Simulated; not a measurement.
A run. Input:

Input:
```yaml
crystal:
  lattice:
    - [3.4411928057, 0.0, 0.0]
    - [-1.7205964028, 2.980160389, 0.0]
    - [0.0, 0.0, 5.3510205054]
  atoms:
    - { symbol: Lu, position: [0.3333333333, 0.6666666667, 0.75] }
    - { symbol: Lu, position: [0.6666666667, 0.3333333333, 0.25] }
kpoints:
  mp_grid: { grid: [14, 14, 8] }
basis: { xc_grid: 2 }
hamiltonian:
  xc: pbesol
  pseudopotentials: { kind: paw }
scf:
  occupations: { method: gaussian, width: 0.1 }
relax:
  f_tol: 0.002
  max_steps: 60
  cell: { stress_tol: 0.008 }
output: { eigenvalues: true }
```

Output (shortened):

```
Pseudopotential: Lu, paw, valence charge 25
Functional definition: PBEsol
Crystal: 2 atoms, lattice volume = 54.876 Å³
Basis set: ecut = 420 eV, 1085 PW (Γ), exchange–correlation on 48×48×72 points (8 copies of the dense FFT grid, shifted against one another)
Bands: 31, of which v1, the nominal top of the filled ones, is band 25 counted from 1 (24 counted from 0)
Symmetry: 24 space group operations
Space group: P63/mmc (ITA 194), of the structure as read, at distance tolerance 3.8e-5 Å
k-points: 120 of 1568
SCF iter   1: F=—  HF=-29222.985992 eV  |F-HF|=—  |Δ(HF+E_count)|=         —  Δρ=2.66e-3  dr2=3.36e-3  ethr=1.77e-3  ⟨swp⟩=5.2  Hψ=16007  notcnv=0
preconditioner: auto → Kerker (q_TF=auto, 2.686 Å⁻¹)
SCF iter   2: F=—  HF=-29222.978607 eV  |F-HF|=—  |Δ(HF+E_count)|=   7.39e-3  Δρ=1.98e-3  dr2=2.19e-3  ethr=6.73e-6  ⟨swp⟩=3.2  Hψ=10054  notcnv=0  defer=14
SCF iter   3: F=—  HF=-29222.977278 eV  |F-HF|=—  |Δ(HF+E_count)|=   1.33e-3  Δρ=1.11e-3  dr2=6.58e-4  ethr=4.37e-6  ⟨swp⟩=3.6  Hψ=9060  notcnv=0  defer=16
SCF iter   4: F=—  HF=-29222.977193 eV  |F-HF|=—  |Δ(HF+E_count)|=   8.47e-5  Δρ=5.64e-4  dr2=1.72e-4  ethr=1.32e-6  ⟨swp⟩=2.4  Hψ=5785  notcnv=0  defer=17
SCF iter   5: F=—  HF=-29222.977149 eV  |F-HF|=—  |Δ(HF+E_count)|=   4.37e-5  Δρ=1.01e-4  dr2=5.31e-6  ethr=3.44e-7  ⟨swp⟩=2.0  Hψ=6438  notcnv=0  defer=17
SCF iter   6: F=—  HF=-29222.977146 eV  |F-HF|=—  |Δ(HF+E_count)|=   3.37e-6  Δρ=2.91e-5  dr2=2.36e-7  ethr=1.06e-8  ⟨swp⟩=2.2  Hψ=6486  notcnv=0  defer=17
SCF iter   7: F=—  HF=-29222.977146 eV  |F-HF|=—  |Δ(HF+E_count)|=   1.07e-7  Δρ=6.77e-6  dr2=1.99e-8  ethr=2.00e-10  ⟨swp⟩=12.7  Hψ=26851  notcnv=0
SCF iter   8: F=—  HF=-29222.977146 eV  |F-HF|=—  |Δ(HF+E_count)|=   5.59e-8  Δρ=3.95e-6  dr2=5.11e-9  ethr=3.98e-11  ⟨swp⟩=5.9  Hψ=17910  notcnv=0
SCF iter   9: F=-29222.977146 eV  HF=-29222.977146 eV  |F-HF|=2.32e-8  |Δ(HF+E_count)|=   1.96e-8  Δρ=1.20e-6  dr2=4.14e-10  ethr=1.02e-11  ⟨swp⟩=5.5  Hψ=16332  notcnv=0
SCF 1 converged in 9 iterations: F = -29222.977146 eV  dr2 = 4.14e-10
relax step   1: F+E_penalty+E_count = -29222.97714582 eV  Δ(F+E_penalty+E_count) = +0.000e0 eV  max|allowed force component| = 9.252e-17 eV/Å  Δτ_max = 0.0000 Å  P = +0.036 GPa  Ω = 54.876 Å³  (9 SCF iters, dr2 threshold 1.00e-7 eV, accepted)
Crystal: 2 atoms, lattice volume = 54.923 Å³
iter 1 solved again at ethr=2.03e-9 eV; its pass at ethr=3.10e-3 eV (dr2=1.02e-6 eV) is discarded
SCF iter   1: F=—  HF=-29222.977148 eV  |F-HF|=—  |Δ(HF+E_count)|=         —  Δρ=4.14e-5  dr2=5.10e-7  ethr=2.03e-9  ⟨swp⟩=4.0  Hψ=26659  notcnv=0
preconditioner: auto → Kerker (q_TF=auto, 2.686 Å⁻¹)
SCF iter   2: F=—  HF=-29222.977149 eV  |F-HF|=—  |Δ(HF+E_count)|=   1.16e-6  Δρ=1.65e-5  dr2=9.85e-8  ethr=1.02e-9  ⟨swp⟩=3.0  Hψ=8200  notcnv=0
SCF iter   3: F=—  HF=-29222.977149 eV  |F-HF|=—  |Δ(HF+E_count)|=   9.49e-8  Δρ=1.53e-5  dr2=7.56e-8  ethr=1.97e-10  ⟨swp⟩=3.4  Hψ=9142  notcnv=0
SCF iter   4: F=-29222.977149 eV  HF=-29222.977149 eV  |F-HF|=8.59e-10  |Δ(HF+E_count)|=   6.80e-9  Δρ=3.22e-6  dr2=4.67e-9  ethr=2.23e-11  ⟨swp⟩=7.2  Hψ=25622  notcnv=0
SCF 2 converged in 4 iterations: F = -29222.977149 eV  dr2 = 4.67e-9
relax step   2: F+E_penalty+E_count = -29222.97714889 eV  Δ(F+E_penalty+E_count) = -3.076e-6 eV  max|allowed force component| = 1.434e-16 eV/Å  Δτ_max = 0.0000 Å  P = -0.009 GPa  Ω = 54.923 Å³  energy of the carried Pulay correction = -1.266e-5 eV  (4 SCF …
Crystal: 2 atoms, lattice volume = 54.914 Å³
iter 1 solved again at ethr=4.39e-11 eV; its pass at ethr=3.10e-3 eV (dr2=2.20e-8 eV) is discarded
SCF iter   1: F=—  HF=-29222.977151 eV  |F-HF|=—  |Δ(HF+E_count)|=         —  Δρ=7.97e-6  dr2=2.08e-8  ethr=4.39e-11  ⟨swp⟩=4.2  Hψ=25095  notcnv=0
preconditioner: auto → Kerker (q_TF=auto, 2.686 Å⁻¹)
SCF iter   2: F=—  HF=-29222.977152 eV  |F-HF|=—  |Δ(HF+E_count)|=   1.25e-6  Δρ=2.78e-6  dr2=3.14e-9  ethr=4.16e-11  ⟨swp⟩=3.2  Hψ=9057  notcnv=0
SCF iter   3: F=—  HF=-29222.977152 eV  |F-HF|=—  |Δ(HF+E_count)|=   2.25e-9  Δρ=3.03e-6  dr2=3.52e-9  ethr=6.28e-12  ⟨swp⟩=3.3  Hψ=8338  notcnv=0
SCF iter   4: F=—  HF=-29222.977152 eV  |F-HF|=—  |Δ(HF+E_count)|=  9.60e-10  Δρ=9.24e-7  dr2=4.41e-10  ethr=6.28e-12  ⟨swp⟩=2.9  Hψ=6784  notcnv=0
SCF iter   5: F=-29222.977152 eV  HF=-29222.977152 eV  |F-HF|=7.28e-12  |Δ(HF+E_count)|=  8.73e-11  Δρ=3.57e-7  dr2=5.15e-11  ethr=1.00e-12  ⟨swp⟩=6.9  Hψ=20296  notcnv=0
SCF 3 converged in 5 iterations: F = -29222.977152 eV  dr2 = 5.15e-11
relax step   3: F+E_penalty+E_count = -29222.97715185 eV  Δ(F+E_penalty+E_count) = -2.957e-6 eV  max|allowed force component| = 1.041e-16 eV/Å  Δτ_max = 0.0000 Å  P =  0.000 GPa  Ω = 54.914 Å³  energy of the carried Pulay correction = -9.969e-6 eV  (5 SCF …
Crystal: 2 atoms, lattice volume = 54.914 Å³
iter 1 solved again at ethr=1.99e-8 eV; its pass at ethr=3.10e-3 eV (dr2=9.97e-6 eV) is discarded
SCF iter   1: F=—  HF=-29222.977162 eV  |F-HF|=—  |Δ(HF+E_count)|=         —  Δρ=7.94e-7  dr2=6.93e-11  ethr=1.99e-8  ⟨swp⟩=6.4  Hψ=35886  notcnv=0
preconditioner: auto → Kerker (q_TF=auto, 2.686 Å⁻¹)
SCF iter   2: F=—  HF=-29222.977162 eV  |F-HF|=—  |Δ(HF+E_count)|=   2.77e-7  Δρ=7.29e-7  dr2=5.86e-11  ethr=1.39e-13 (applied; sched 1.00e-12)  ⟨swp⟩=5.8  Hψ=16449  notcnv=0
SCF iter   3: F=—  HF=-29222.977162 eV  |F-HF|=—  |Δ(HF+E_count)|=  1.53e-10  Δρ=5.35e-7  dr2=4.81e-11  ethr=1.17e-13 (applied; sched 1.00e-12)  ⟨swp⟩=3.1  Hψ=8628  notcnv=0
SCF iter   4: F=—  HF=-29222.977162 eV  |F-HF|=—  |Δ(HF+E_count)|=    0.00e0  Δρ=2.31e-7  dr2=1.37e-11  ethr=9.63e-14 (applied; sched 1.00e-12)  ⟨swp⟩=2.0  Hψ=6178  notcnv=0
SCF iter   5: F=—  HF=-29222.977162 eV  |F-HF|=—  |Δ(HF+E_count)|=  7.28e-12  Δρ=5.28e-8  dr2=1.16e-12  ethr=2.74e-14 (applied; sched 1.00e-12)  ⟨swp⟩=2.0  Hψ=6698  notcnv=0
SCF iter   6: F=—  HF=-29222.977162 eV  |F-HF|=—  |Δ(HF+E_count)|=  1.09e-11  Δρ=2.95e-8  dr2=1.66e-13  ethr=1.00e-12  ⟨swp⟩=7.6  Hψ=21799  notcnv=0
SCF iter   7: F=-29222.977162 eV  HF=-29222.977162 eV  |F-HF|=7.28e-12  |Δ(HF+E_count)|=  3.64e-12  Δρ=1.82e-8  dr2=3.50e-14  ethr=1.00e-12  ⟨swp⟩=6.2  Hψ=18581  notcnv=0
SCF 4 converged in 7 iterations: F = -29222.977162 eV  dr2 = 3.50e-14
relax step   4: F+E_penalty+E_count = -29222.97716210 eV  Δ(F+E_penalty+E_count) = -1.025e-5 eV  max|allowed force component| = 9.021e-17 eV/Å  Δτ_max = 0.0000 Å  P = +0.000 GPa  Ω = 54.914 Å³  stress off target by 1.43e-4 GPa  SCF on the basis re-selected at …
basis re-selected at this cell: Δ(F+E_penalty+E_count) = -1.025e-5 eV, ΔP = +0.000 GPa vs the last step
the relaxation is at rest under the 24 symmetry operations that the run kept from its start: a minimum is not shown …
SCF converged after 7 iterations
Stability not checked: this state was not tested for a lower state beside it, because too few of the mixer's solves of this state at the end of the SCF gave a …
Free energy (F): -29222.977162 eV
Harris-Foulkes:  -29222.977162 eV  (|F-HF|=7.28e-12)
Internal energy: -29222.963036 eV  (E = F + TS)
E sigma→0 (E₀):  -29222.970099 eV
Entropy (-TS):   -0.014126 eV (-7.063 meV/atom)
Fermi energy:    14.501264 eV
--- Per-component energies (eV) ---
  E_band       = 37.667243
  E_kinetic    = 839.065419
  E_local      = -13195.896451  (includes V_loc(G=0)·N_el)
  E_nonlocal   = 1164.962535
  E_hartree    = 5523.877357
  E_xc         = -432.765750
  E_vxc        = -514.741405  (∫ρ·V_xc dr)
  E_paw        = -14511.672066  (= ΣΔE_a)
  E_vpaw       = 696.522379  (= ΣTr[D̂ρ^β])
  E_aug_tail   = 0.000067  (compensation charges beyond the density's cutoff)
  E_ewald      = -8612.918482
  E_core_change = 2.384335  (= ΣΔE_core)
  E_smearing   = -0.014126  (= −TS)
  E_closure    = 0.000000  (closes the sum)
  Σ components = -29222.977162   (vs F -29222.977162, Δ=0.00e0)
  [band-id]    e_kinetic+e_local+e_nonlocal+2·e_hartree+e_vxc+e_vpaw+e_augmentation_tail = 37.667258   (vs E_band 37.667243, Δ=1.44e-5)
--- Forces (eV/Å), atoms counted from 1 ---
  atom   1  Lu     0.00000000     0.00000000     0.00000000
  atom   2  Lu     0.00000000     0.00000000     0.00000000
  max |Σ_I F_I| component: 1.39e-17 eV/Å
--- Stress (GPa, compression-positive) ---
        0.000143       0.000000       0.000000
        0.000000       0.000143       0.000000
        0.000000       0.000000      -0.000022
  P = ⅓ Tr σ = 0.0001 GPa (0.001 kbar)
--- Band table (eV; the first three rows and the last of 120) ---
  k-point 0: bands = ["-41.4923", "-41.4439", "-12.5418", "-12.0138", "-12.0138", "-11.9079", "-11.9079", "-11.8647", "8.3196", "9.6735", "9.6855", "9.6958", "9.7209", "9.7209", "9.7276", "9.7276", "9.7411", "9.7411", "9.7508", "9.7790", "9.7790", "9.8021", …
  k-point 1: bands = ["-41.4904", "-41.4457", "-12.5176", "-12.0098", "-12.0098", "-11.9119", "-11.9119", "-11.8922", "8.4453", "9.6691", "9.6925", "9.6927", "9.7106", "9.7106", "9.7341", "9.7341", "9.7411", "9.7411", "9.7501", "9.7839", "9.7839", "9.8023", …
  k-point 2: bands = ["-41.4852", "-41.4510", "-12.4480", "-11.9984", "-11.9984", "-11.9697", "-11.9235", "-11.9235", "8.8108", "9.6649", "9.6842", "9.7022", "9.7022", "9.7052", "9.7210", "9.7210", "9.7469", "9.7586", "9.7586", "9.7908", "9.7908", "9.8029", …
  k-point 119: bands = ["-41.4450", "-41.4450", "-12.4065", "-12.4065", "-12.2272", "-12.2272", "-11.9790", "-11.9790", "9.7133", "9.7133", "9.7178", "9.7178", "9.7237", "9.7237", "9.7308", "9.7308", "9.7449", "9.7449", "9.7522", "9.7522", "9.7803", "9.7803", …
--- Relaxed structure (3 steps of the walk, 3 accepted, 1 SCFs on fresh bases) ---
  F+E_penalty+E_count = -29222.97716210 eV   max|allowed force component| = 9.021e-17 eV/Å   (the final SCF, on the basis selected at the relaxed cell)
  cell:  # Å, volume = 54.9137 Å³
    - [3.4432431166139446, -2.8884723182970388e-11, 0.0]
    - [-1.7216215582819574, 2.981936010408023, 0.0]
    - [0.0, 0.0, 5.348290176212148]
  atoms:
    - { symbol: Lu, position: [0.33333333333333326, 0.6666666666666666, 0.7499999999999999] }
    - { symbol: Lu, position: [0.6666666666666665, 0.3333333333333333, 0.24999999999999997] }
```

Cost: roughly 70 core-seconds on shared cores.

Space group P6_3/mmc (hcp (Mg type)). Symmetry was held in the PBEsol relaxation. Spin–orbit coupling is left out wherever it is not named.

Potentials: the later of the program's two PAW sets.

The program is a plane-wave DFT code.
